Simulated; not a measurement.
Consider the following.

Ga$_{2}$O$_{3}$:
```cif
data_Ga4O6
_chemical_formula_sum 'Ga4 O6'
_space_group_name_H-M_alt 'P 1'
_space_group_IT_number 1
_cell_length_a 6.32566
_cell_length_b 6.32566
_cell_length_c 5.80972
_cell_angle_alpha 76.701
_cell_angle_beta 103.299
_cell_angle_gamma 152.123
loop_
_space_group_symop_operation_xyz
  'x, y, z'
loop_
_atom_site_label
_atom_site_type_symbol
_atom_site_fract_x
_atom_site_fract_y
_atom_site_fract_z
_atom_site_occupancy
Ga1 Ga 0.34125 0.65875 0.68554 1
Ga2 Ga 0.65875 0.34125 0.31446 1
Ga3 Ga 0.90955 0.09045 0.20471 1
Ga4 Ga 0.09045 0.90955 0.79529 1
O1 O 0.50375 0.49625 0.74406 1
O2 O 0.49625 0.50375 0.25594 1
O3 O 0.82678 0.17322 0.43724 1
O4 O 0.17322 0.82678 0.56276 1
O5 O 0.16525 0.83475 0.10946 1
O6 O 0.83475 0.16525 0.89054 1
```

This is the PBEsol-relaxed structure.

All from PBEsol in a plane-wave PAW code, unless another level is named. Give the hole effective mass.

3.1, 3.4, 4.4 mₑ (principal values).

And the band gap?

2.22 eV (smallest direct gap 2.25 eV).

And the HSE06 gap on the PBEsol cell?

4.13 eV.

And the electron effective mass with spin–orbit coupling?

0.22, 0.23, 0.24 mₑ (principal values).

What about the conduction-band minimum?

at Γ.

Space group C2/m. Symmetry was held in the PBEsol relaxation. Scalar-relativistic: spin–orbit coupling is off unless named, which matters more the heavier the elements.

Potentials: the earlier of the program's two PAW sets. The files were generated under PBE; for other functionals the program regenerates the frozen cores, and for LDA and PBEsol the local potential too.
